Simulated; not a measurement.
MgPa in the CsCl-type structure

The computed numbers are results of PBEsol, scalar-relativistic (collinear spin) in a plane-wave PAW code at 420 eV, 8×8×8 k-mesh, Gaussian smearing of 0.05 eV; PAW files: the program's generated set soft_2.

```cif
data_structure
_symmetry_space_group_name_H-M 'Pm-3m'
_symmetry_Int_Tables_number 221
_cell_length_a 3.6257
_cell_length_b 3.6257
_cell_length_c 3.6257
_cell_angle_alpha 90.000
_cell_angle_beta 90.000
_cell_angle_gamma 90.000
_cell_volume 47.66
loop_
_atom_site_label
_atom_site_type_symbol
_atom_site_symmetry_multiplicity
_atom_site_Wyckoff_symbol
_atom_site_fract_x
_atom_site_fract_y
_atom_site_fract_z
_atom_site_occupancy
Pa1 Pa 1 a 0.00000 0.00000 0.00000 1
Mg1 Mg 1 b 0.50000 0.50000 0.50000 1
```

This is a trial structure made by placing the elements on a prototype's sites, so it needn't be the stable form.

Magnetic state: non-magnetic, site spin moments none.

The cell above was scaled in volume, its shape and atoms being fixed by the lattice's symmetry. Energies are counted from the cell above.

```tsv
V (Å³/atom)	ΔE (meV/atom)	P (GPa)
22.88	8.3	2.9
23.35	2.0	1.4
23.83	0.0	0.0
24.31	2.0	-1.3
24.78	7.6	-2.4
```

(1) What do the points give for the equilibrium volume, the bulk modulus and its pressure derivative (third-order Birch–Murnaghan)?

Answer:

(1) V0 = 23.82 Å³/atom, B0 = 67 GPa, B0′ = 3.7.

B0·V0 = 66.6 GPa × 23.82 Å³ = 9.90 eV/atom sets the scale: near the minimum ΔE ≈ ½ B0 V0 x², with x = V/V0 − 1, and a pressure of 0.7 GPa squeezes the volume by about 1 %. At the ends of the curve: x = −4.0 % predicts 7.8 meV/atom and the run gives 8.3; x = +4.0 % predicts 8.1 meV/atom and the run gives 7.6. Compression costs more and expansion less than the parabola says, since the crystal stiffens as it shrinks; B0′ measures that.

No spin–orbit coupling, a notable omission for heavy elements. The starting moments died out; a magnetic state reached from other starts isn't excluded. The run is a metal.

Timing: 5 of the runs behind this (inputs of 2 atoms) took 2 to 2.9 s of wall time each (median 2.7 s), on 4 threads (processor not recorded). The program was a development build.
